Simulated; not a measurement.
How far is this Ho₃N from the hull?

All numbers below come from DFT PBE, scalar-relativistic, plane waves, PAW, and for the lanthanide a 4f-in-core norm-conserving potential. All cells share a 690 eV cutoff and Γ-centred k meshes spaced about 0.3 Å⁻¹ or finer (0.25 for metals, 2π included). No spin polarisation.

Formation energies are uncorrected and refer to the elements' standard structures at the same level (N₂ as a molecule).

These are static total energies at zero pressure.

The competitors are the elements and 1 reference phase of this chemical system (from databases or known types: HoN), relaxed at the same level; other known phases may be missing.

The candidate was reached from: random cell.

```
Ho N
1.0
    -1.77164    1.77164    7.07716
     1.77164   -1.77164    7.07716
     1.77164    1.77164   -7.07716
Ho N
3 1
Direct
  0.66355 0.66355 0.00000
  0.33645 0.33645 0.00000
  0.00000 0.00000 0.00000
  0.50000 0.50000 0.00000
```

The lowest competing mixture at this composition:

```csv
phase,space group,source,share of atoms,ΔE_f (eV/atom)
Ho,-,element,0.5000,0.000
HoN,Fm-3m (No. 225),Materials Project,0.5000,-1.725
```

Question: What are the hull's energy here, the candidate's formation energy and its margin?

Answer: The hull lies at -0.863 eV/atom, the weighted sum of the last column. The candidate has -0.750 eV/atom, which is 113 meV/atom above it. The candidate matches no cell in the subsets of the Crystallography Open Database and the Materials Project at hand. It is metastable at best. Phonons aren't part of this comparison.

The lanthanide is trivalent by construction, without f bands, f moments or other valences. The reference runs of the other elements, and any phases without the lanthanide, used 420 eV, which shifts energies against them by under 10 meV/atom. The lanthanide's reference is the lowest of its hcp, dhcp and fcc cells.
